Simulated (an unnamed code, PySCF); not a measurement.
### Question
Find candidates with mean static polarisability 70 to 97 bohr³ (PBE/def2-TZVPD, PySCF); atomisation energy 110 to 180 kcal/mol (CCSD(T)/CBS(def2-TZVPP,def2-QZVPP) + [CCSDT(Q) - CCSD(T)]/def2-SVP, the unnamed code).

### Answer
One answer among several that fit: 

```csv
substance,mean static polarisability,atomisation energy,conditions
"BiCl2 (SMILES [Cl][Bi][Cl], multiplicity 2)",79.2 bohr³,143.3 kcal/mol,"gas phase, geometry B3LYP-D3(BJ)/def2-TZVP; electronic, to ground-state atoms. No spin-orbit coupling"
"BI2 (SMILES I[B]I, multiplicity 2)",93.6 bohr³,140.6 kcal/mol,"gas phase, geometry PBE0-D3(BJ)/def2-TZVP; electronic, to ground-state atoms. No spin-orbit coupling"
"Cl2Sb (SMILES [Cl][Sb][Cl], multiplicity 2)",73.9 bohr³,149.4 kcal/mol,"gas phase, geometry B3LYP-D3(BJ)/def2-TZVP; electronic, to ground-state atoms. No spin-orbit coupling"
```

Stability and synthesis are not judged here.
